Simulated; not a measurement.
BiPbBrO2 in space group I4mm (No. 107; Bi on 2a, Pb on 2a, Br on 2a, O on 4b) under volume change, plane-wave PAW r²SCAN+D4, shape and atoms relaxed at each volume.

```tsv
V (Å³/atom)	E − E(relaxed) (meV/atom)	P (GPa)	gap on the k-mesh (eV)
18.552	30.3	5.88	2.04
19.164	12.6	3.52	2.09
19.775	2.9	1.60	2.14
20.387	0.0	0.00	2.20
20.998	2.5	-1.30	2.26
21.610	9.5	-2.32	2.31
```

### Question
What does a third-order Birch–Murnaghan fit give for V₀, B₀ and B′?

### Answer
V₀ = 20.39 Å³/atom, B₀ = 47.4 GPa, B′ = 5.8.

### Question
How does the gap respond to pressure near equilibrium?

### Answer
dE_g/d ln V ≈ 1.9 eV, so dE_g/dP = −(dE_g/d ln V)/B₀ ≈ -39 meV/GPa (for the gap sampled on this mesh).

The workflow started from a Materials Project entry (that database holds measured and hypothetical structures alike); the Crystallography Open Database copy checked does not list it. Its standing as an ambient phase is unchecked. Symmetry was held in the r²SCAN+D4 relaxation; its stability against distortions is not shown here. Scalar-relativistic: spin–orbit coupling is off unless named, which matters more the heavier the elements.

Potentials: the later of the program's two PAW sets.
